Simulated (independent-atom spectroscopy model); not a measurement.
Calculated: angle-resolved photoelectron peak ratio of a uniform film on a substrate, with effective attenuation lengths from TPP-2M inelastic mean free paths (nominal band gaps) corrected for elastic scattering by the single-scattering albedo, Dirac-Hartree-Slater cross sections, magic-angle geometry in the dipole approximation. Angles are from the surface normal. Film ZrO₂ (5.6 g/cm³) on MgO (3.58 g/cm³), photon energy 5414.7 eV, peaks Zr 2p3/2 (film) and Mg 1s (substrate).

Attenuation lengths: 4.45 nm for the film peak in the film, 5.56 nm for the substrate peak in the film and 7.19 nm in the substrate.

Q: The model is R = R∞·[1 − exp(−d/(L_f cos θ))]/exp(−d/(L_s cos θ)), with L_f and L_s the lengths of the film and substrate peaks in the film, and R∞ = 1.495 the ratio of the two bulk signals. How thick is the film?

```csv
emission angle (°),film/substrate ratio
0,14.7
10,15.2
20,17.2
30,21.5
40,30.9
45,40.1
50,56.2
55,87.6
```

A: d = 13 nm. At normal emission 1 − exp(−d/L_f) = 0.946 and exp(−d/L_s) = 0.0965, which gives R ≈ 14.7.
